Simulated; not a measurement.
Values for one crystal, relaxed and computed with an electronic-structure code at the PBEsol level (PAW); other levels are named.

* **Volume per atom**: 19.11 Å³
* **Band gap**: 0.53 eV (indirect)
* **Hill bulk and shear moduli**: 57.8 and 17.4 GPa
* **Pressure derivative B′**: 5.2
* **Mechanical stability**: stable (all eigenvalues of C positive)
* **Electron effective mass with spin–orbit coupling**: 0.32 mₑ (isotropic)
* **Smallest direct gap on the standard path**: 2.68 eV

**Question.** Which of these materials gives this?
(A) CsHgF3, cubic perovskite
(B) CsBH4, F-43m (Cs on 4a, B on 4b, H on 16e)
(C) ZnF2, rutile
(D) CsGeI3, R3m (I on 9b, Cs on 3a, Ge on 3a)

**Answer.** A, CsHgF3, cubic perovskite

Space group Pm-3m (cubic perovskite). The workflow started from a Materials Project entry (that database holds measured and hypothetical structures alike); the Crystallography Open Database files this formula in space group No. 221, but the cells were not matched. Its standing as an ambient phase is unchecked. The cell was relaxed with PBEsol under the symmetry of its start; its stability against distortions is not shown here. Spin–orbit coupling is left out wherever it is not named.

Potentials: the later of the program's two PAW sets.
